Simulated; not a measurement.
A starting guess for Bi:

```
CELL_PARAMETERS angstrom
      2.27405     1.31292     3.95333
     -2.27405     1.31292     3.95333
      0.00000    -2.62585     3.95333
ATOMIC_POSITIONS crystal
  Bi 0.23391 0.23391 0.23391
  Bi 0.76609 0.76609 0.76609
```

Q: What pressure and largest force component does the unnamed program at the LDA level (PAW) find here?

A: -1.9 GPa and 0.03 eV/Å.

Q: Cell and atoms are relaxed under the start's symmetry. What changes?

A: The volume shrinks by 5.3 % and the energy changes by -12 meV/atom; space group R-3m. Structure at the end of this first relaxation, on a coarse k-mesh:
```
CELL_PARAMETERS angstrom
      2.24650     1.29702     3.83595
     -2.24650     1.29702     3.83595
      0.00000    -2.59404     3.83595
ATOMIC_POSITIONS crystal
  Bi 0.23701 0.23701 0.23701
  Bi 0.76299 0.76299 0.76299
```

The cell was relaxed with LDA under the symmetry of its start. Spin–orbit coupling is left out wherever it is not named.

Potentials: the earlier of the program's two PAW sets. The files were generated under PBE; for other functionals the program regenerates the frozen cores, and for LDA and PBEsol the local potential too.
